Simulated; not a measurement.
An unnamed-code run. Input:

Unnamed-code input:
```yaml
crystal:
  lattice:
    - [5.0790029714, 0.0, 0.0]
    - [0.0, 5.0790029714, 0.0]
    - [0.0, 0.0, 7.0888992634]
  atoms:
    - { symbol: Si, position: [0.29450125, 0.29450125, 0.0] }
    - { symbol: Si, position: [0.79450125, 0.20549875, 0.75] }
    - { symbol: Si, position: [0.20549875, 0.79450125, 0.25] }
    - { symbol: Si, position: [0.70549875, 0.70549875, 0.5] }
    - { symbol: O, position: [0.2409295334, 0.0947540196, 0.1748878815] }
    - { symbol: O, position: [0.7409295334, 0.4052459804, 0.5751121185] }
    - { symbol: O, position: [0.2590704666, 0.5947540196, 0.0751121185] }
    - { symbol: O, position: [0.7590704666, 0.9052459804, 0.6748878815] }
    - { symbol: O, position: [0.9052459804, 0.7590704666, 0.3251121185] }
    - { symbol: O, position: [0.4052459804, 0.7409295334, 0.4248878815] }
    - { symbol: O, position: [0.5947540196, 0.2590704666, 0.9248878815] }
    - { symbol: O, position: [0.0947540196, 0.2409295334, 0.8251121185] }
kpoints:
  mp_grid: { grid: [6, 6, 4] }
basis: { xc_grid: 2 }
hamiltonian:
  xc: pbe
  pseudopotentials: { kind: paw }
scf:
  occupations: { method: gaussian, width: 0.01 }
relax:
  f_tol: 0.01
  max_steps: 60
  cell: { stress_tol: 0.015 }
output: { eigenvalues: true }
```

Output (shortened):

```
Relaxation: its limit of steps is 60 (relax.max_steps)
Pseudopotentials: kind: paw
Pseudopotential: Si, paw, valence charge 4
Pseudopotential: O, paw, valence charge 6
Functional definition: PBE
Crystal: 12 atoms, lattice volume = 182.867 Å³
Basis set: ecut = 420 eV, 3567 PW (Γ), exchange–correlation on 72×72×96 points (8 copies of the dense FFT grid, shifted against one another)
Bands: 44, of which v1, the nominal top of the filled ones, is band 32 counted from 1 (31 counted from 0)
Symmetry: 8 space group operations
Space group: P41212 (ITA 92), of the structure as read, at distance tolerance 5.7e-5 Å
k-points: 30 of 144 (time reversal used)
Initial wavefunctions: pseudopotential atomic-orbital guess
Eigensolver: davidson
Functional: x = pbe(κ = 0.804, μ = 0.2195149727645171), c = pbe(β = 0.06672455060314922)
all-band conjugate gradients solve this SCF's bands
SCF 1 converged in 6 iterations: F = -7096.381583 eV  dr2 = 4.28e-9
relax step   1: F+E_penalty+E_count = -7096.38158272 eV  Δ(F+E_penalty+E_count) = +0.000e0 eV  max|allowed force component| = 1.861e-3 eV/Å  Δτ_max = 0.0000 Å  P = +0.031 GPa  Ω = 182.867 Å³  (6 SCF iters, dr2 threshold 1.00e-7 eV, accepted)
density extrapolation: transplant  |δρ|_rms = 6.051e-2 e/Å³  SAD shift = 8.868e-4 e/Å³
Crystal: 12 atoms, lattice volume = 182.923 Å³
Initial density: handed on by an earlier stage of this run
Initial wavefunctions: those handed on with the density
SCF 2 converged in 5 iterations: F = -7096.381425 eV  dr2 = 3.18e-10
relax step   2: F+E_penalty+E_count = -7096.38142452 eV  Δ(F+E_penalty+E_count) = +1.582e-4 eV  max|allowed force component| = 2.785e-3 eV/Å  Δτ_max = 0.0005 Å  P = +0.013 GPa  Ω = 182.923 Å³  energy of the carried Pulay correction = -1.760e-4 eV  (5 SCF …
density extrapolation: transplant  |δρ|_rms = 6.049e-2 e/Å³  SAD shift = 4.548e-3 e/Å³
Crystal: 12 atoms, lattice volume = 183.159 Å³
Basis set: ecut = 420 eV, 3583 PW (Γ), exchange–correlation on 72×72×96 points (8 copies of the dense FFT grid, shifted against one another)
SCF 3 converged in 6 iterations: F = -7096.380737 eV  dr2 = 1.12e-10
relax step   3: F+E_penalty+E_count = -7096.38073737 eV  Δ(F+E_penalty+E_count) = +6.871e-4 eV  max|allowed force component| = 4.647e-3 eV/Å  Δτ_max = 0.0027 Å  P = -0.027 GPa  Ω = 183.159 Å³  energy of the carried Pulay correction = -9.130e-4 eV  (6 SCF …
density extrapolation: transplant  |δρ|_rms = 6.045e-2 e/Å³  SAD shift = 5.308e-3 e/Å³
Crystal: 12 atoms, lattice volume = 183.354 Å³
SCF 4 converged in 6 iterations: F = -7096.380156 eV  dr2 = 1.91e-10
relax step   4: F+E_penalty+E_count = -7096.38015604 eV  Δ(F+E_penalty+E_count) = +5.813e-4 eV  max|allowed force component| = 2.440e-3 eV/Å  Δτ_max = 0.0032 Å  P = -0.002 GPa  Ω = 183.354 Å³  energy of the carried Pulay correction = -1.531e-3 eV  (6 SCF …
Crystal: 12 atoms, lattice volume = 183.354 Å³
Initial wavefunctions: pseudopotential atomic-orbital guess (no wavefunctions were taken with the density)
SCF 5 converged in 6 iterations: F = -7096.381524 eV  dr2 = 5.15e-13
relax step   5: F+E_penalty+E_count = -7096.38152390 eV  Δ(F+E_penalty+E_count) = -1.368e-3 eV  max|allowed force component| = 2.441e-3 eV/Å  Δτ_max = 0.0000 Å  P = +0.014 GPa  Ω = 183.354 Å³  stress off target by 1.55e-2 GPa  SCF on the basis re-selected at …
density extrapolation: transplant  |δρ|_rms = 6.042e-2 e/Å³  SAD shift = 2.838e-3 e/Å³
Crystal: 12 atoms, lattice volume = 183.488 Å³
SCF 6 converged in 6 iterations: F = -7096.381116 eV  dr2 = 5.75e-11
relax step   6: F+E_penalty+E_count = -7096.38111566 eV  Δ(F+E_penalty+E_count) = +4.082e-4 eV  max|allowed force component| = 1.444e-4 eV/Å  Δτ_max = 0.0017 Å  P = +0.003 GPa  Ω = 183.488 Å³  energy of the carried Pulay correction = -4.204e-4 eV  (6 SCF …
Crystal: 12 atoms, lattice volume = 183.488 Å³
SCF 7 converged in 5 iterations: F = -7096.381494 eV  dr2 = 3.98e-12
relax step   7: F+E_penalty+E_count = -7096.38149386 eV  Δ(F+E_penalty+E_count) = -3.782e-4 eV  max|allowed force component| = 1.465e-4 eV/Å  Δτ_max = 0.0000 Å  P = +0.005 GPa  Ω = 183.488 Å³  stress off target by 6.74e-3 GPa  SCF on the basis re-selected at …
SCF converged after 5 iterations
Stability not checked: this state was not tested for a lower state beside it, because too few of the mixer's solves of this state at the end of the SCF gave a …
Free energy (F): -7096.381494 eV
Harris-Foulkes:  -7096.381494 eV  (|F-HF|=2.27e-11)
Internal energy: -7096.381494 eV  (E = F + TS)
E sigma→0 (E₀):  -7096.381494 eV
Fermi energy:    3.647832 eV
--- Per-component energies (eV) ---
  E_band       = -383.620953
  E_kinetic    = 1605.534163
  E_local      = -4682.481854  (includes V_loc(G=0)·N_el)
  E_nonlocal   = 479.303685
  E_hartree    = 1733.070543
  E_xc         = -815.395472
  E_vxc        = -946.193771  (∫ρ·V_xc dr)
  E_paw        = -3324.574320  (= ΣΔE_a)
  E_vpaw       = -305.945156  (= ΣTr[D̂ρ^β])
  E_aug_tail   = 0.020802  (compensation charges beyond the density's cutoff)
  E_ewald      = -2091.859041
  E_smearing   =  0.000000  (= −TS)
  E_closure    =  0.000000  (closes the sum)
  Σ components = -7096.381494   (vs F -7096.381494, Δ=0.00e0)
--- Forces (eV/Å), atoms counted from 1 ---
  atom   1  Si    -0.00003033    -0.00003033     0.00000000
  atom   2  Si    -0.00003033     0.00003033     0.00000000
  atom   3  Si     0.00003033    -0.00003033     0.00000000
  atom   4  Si     0.00003033     0.00003033     0.00000000
  atom   5  O     -0.00005645    -0.00014653    -0.00009799
  atom   6  O     -0.00005645     0.00014653     0.00009799
  atom   7  O      0.00005645    -0.00014653     0.00009799
  atom   8  O      0.00005645     0.00014653    -0.00009799
  atom   9  O      0.00014653     0.00005645     0.00009799
  atom  10  O      0.00014653    -0.00005645    -0.00009799
  atom  11  O     -0.00014653     0.00005645    -0.00009799
  atom  12  O     -0.00014653    -0.00005645     0.00009799
  max |Σ_I F_I| component: 3.52e-18 eV/Å
--- Stress (GPa, compression-positive) ---
        0.004630       0.000000       0.000000
        0.000000       0.004630       0.000000
        0.000000       0.000000       0.006743
  P = ⅓ Tr σ = 0.0053 GPa (0.053 kbar)
  The stress holds the Pulay correction. Without it, at fixed plane waves, as pw.x and ABINIT print it: P = -0.5006 GPa
  The stress includes an estimate of the error left by incomplete SCF convergence (largest component 0.0000 GPa).
--- Band table (eV; the first three rows and the last of 30) ---
  k-point 0: bands = ["-18.4114", "-17.5501", "-17.5501", "-16.4255", "-16.3978", "-16.3969", "-16.3818", "-16.3818", "-8.6367", "-6.5180", "-6.5180", "-4.8242", "-4.7493", "-4.7493", "-4.2834", "-4.1469", "-1.9419", "-1.9419", "-1.9310", "-1.4298", …
  k-point 1: bands = ["-18.3514", "-17.9006", "-17.1637", "-16.5272", "-16.3950", "-16.3950", "-16.3846", "-16.3835", "-8.4615", "-7.2895", "-5.7964", "-4.9266", "-4.7164", "-4.6529", "-4.3768", "-4.2435", "-1.9097", "-1.8837", "-1.8363", "-1.3759", …
  k-point 2: bands = ["-18.1763", "-18.1763", "-16.7981", "-16.7981", "-16.3900", "-16.3900", "-16.3890", "-16.3890", "-7.9786", "-7.9786", "-5.2465", "-5.2465", "-4.5675", "-4.5675", "-4.4572", "-4.4572", "-1.8550", "-1.8550", "-1.5617", "-1.5617", …
  k-point 29: bands = ["-17.5250", "-17.5250", "-17.5250", "-17.5250", "-16.4392", "-16.4392", "-16.4392", "-16.4392", "-6.5407", "-6.5407", "-6.5407", "-6.5407", "-4.1837", "-4.1837", "-4.1837", "-4.1837", "-1.9959", "-1.9959", "-1.9959", "-1.9959", …
  band table: 44 of 44 bands, residual norms ≤ 1.0e-3 eV
--- Relaxed structure (5 steps of the walk, 5 accepted, 2 SCFs on fresh bases) ---
  F+E_penalty+E_count = -7096.38149386 eV   max|allowed force component| = 1.465e-4 eV/Å   (the final SCF, on the basis selected at the relaxed cell)
to start a new deck from the relaxed geometry:
  cell:  # Å, volume = 183.4878 Å³
    - [5.083643939600922, 0.0, 0.0]
    - [0.0, 5.083643939600922, 0.0]
    - [0.0, 0.0, 7.099977523243686]
  atoms:
    - { symbol: Si, position: [0.2938713181368976, 0.2938713181368976, 0.0] }
    - { symbol: Si, position: [0.7938713181368978, 0.2061286818631024, 0.7499999999999998] }
    - { symbol: Si, position: [0.2061286818631024, 0.7938713181368978, 0.24999999999999994] }
    - { symbol: Si, position: [0.7061286818631024, 0.7061286818631024, 0.4999999999999999] }
    - { symbol: O, position: [0.24117559268920355, 0.09348281771442932, 0.17423411399625466] }
    - { symbol: O, position: [0.7411755926892035, 0.4065171822855706, 0.5757658860037453] }
    - { symbol: O, position: [0.2588244073107964, 0.5934828177144292, 0.0757658860037453] }
    - { symbol: O, position: [0.7588244073107963, 0.9065171822855705, 0.6742341139962544] }
    - { symbol: O, position: [0.9065171822855705, 0.7588244073107963, 0.3257658860037453] }
    - { symbol: O, position: [0.4065171822855706, 0.7411755926892035, 0.4242341139962546] }
    - { symbol: O, position: [0.5934828177144292, 0.2588244073107964, 0.9242341139962543] }
    - { symbol: O, position: [0.09348281771442932, 0.24117559268920355, 0.8257658860037452] }
```

Cost: around 3 core-minutes (rough) on shared cores.

Space group P4_12_12. Symmetry was held in the PBE relaxation.

Potentials: the later of the program's two PAW sets.

The unnamed code is a plane-wave DFT program.
